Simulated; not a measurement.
A starting guess for HgSe:

```yaml
crystal:
  lattice:
    - [0.00000, 3.12741, 3.12741]
    - [3.12741, 0.00000, 3.12741]
    - [3.12741, 3.12741, 0.00000]
  atoms:
    - { symbol: Se, position: [0.75000, 0.75000, 0.75000] }
    - { symbol: Hg, position: [0.00000, 0.00000, 0.00000] }
```

Question: What pressure does DFT-PBEsol with PAW potentials find here?

Answer: -2.6 GPa.

Question: Cell and atoms are relaxed under the start's symmetry. What changes?

Answer: The volume shrinks by 5.7 % and the energy changes by -15 meV/atom; space group F-43m. Structure at the end of this first relaxation, on a coarse k-mesh:
```yaml
crystal:
  lattice:
    - [0.00000, 3.06698, 3.06698]
    - [3.06698, 0.00000, 3.06698]
    - [3.06698, 3.06698, 0.00000]
  atoms:
    - { symbol: Se, position: [0.75000, 0.75000, 0.75000] }
    - { symbol: Hg, position: [0.00000, 0.00000, 0.00000] }
```

The PBEsol relaxation kept the symmetry of its start. Scalar-relativistic: spin–orbit coupling is off unless named, which matters more the heavier the elements.

Potentials: the later of the program's two PAW sets.
